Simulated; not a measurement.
# NaLiTiAlP₃O₁₂ — 23Na nuclear quadrupole resonance

Cell: a computed structure from the Materials Project (it need not be an observed phase), taken as it stands.

Space group C2 (No. 5); a = 14.8428, b = 8.5269, c = 8.7761 Å, β = 124.62°.

```
site  Wyckoff  site symmetry       x       y       z
  Na       4c              1  0.2566  0.2451  0.7473
  Li       4c              1  0.2010  0.0463  0.0021
  Ti       4c              1  0.3914  0.7492  0.6757
  Al       4c              1  0.3994  0.2469  0.1923
  P9       2a              2  0.5000  0.4578  0.0000
 P10       4c              1  0.6415  0.1078  0.5045
 P12       4c              1  0.6440  0.8945  0.0000
 P14       2b              2  0.5000  0.5306  0.5000
 O15       4c              1  0.4608  0.1746  0.6688
 O16       4c              1  0.0716  0.9353  0.6792
 O17       4c              1  0.4177  0.3606  0.0167
 O18       4c              1  0.0727  0.0612  0.1732
 O19       4c              1  0.2597  0.1814  0.4865
 O20       4c              1  0.6518  0.1370  0.6865
 O24       4c              1  0.6488  0.9272  0.4909
 O27       4c              1  0.6556  0.0732  0.9833
 O28       4c              1  0.6442  0.8658  0.1726
 O30       4c              1  0.2562  0.8168  0.9864
 O31       4c              1  0.4191  0.6375  0.5113
 O32       4c              1  0.4575  0.8208  0.1717
```

One atom of each set is listed; the run and its k-mesh use a cell of 38 atoms with edges of 8.56, 8.56, 8.78 Å.

The numbers come from a DFT calculation (r2SCAN, plane waves and PAW, scalar-relativistic, 500 eV cutoff, Γ-centred 3×3×3 k-points, Fermi–Dirac smearing 0.02 eV).

23Na: I = 3/2, Q = 104.0 mb (year-2017 value). Static lattice, zero field.

Task: At which frequencies do the 23Na NQR lines lie?

Result: For I = 3/2 there is one line, ν = (|C_Q|/2)(1 + η²/3)^½.

```csv
site,atoms,V_zz (10²¹ V/m²),C_Q (MHz),η,line frequencies (MHz)
Na,2,-1.22,-3.06,0.05,1.53
```

At this cell the principal stresses reach 5 GPa in size with r2SCAN, which can matter for small gradients. The largest force is 0.5 eV/Å, so the atoms aren't at the calculated equilibrium and relaxing them would move these values.

The run took 4.4 min of wall time (4.4 min of CPU time) and 2 GiB at its peak, on 1 thread of Arm Neoverse V2 (aarch64; 8 cores open to the job, memory cap 2.5 GiB, no GPU), a shared host with a load of 0.4 a core.
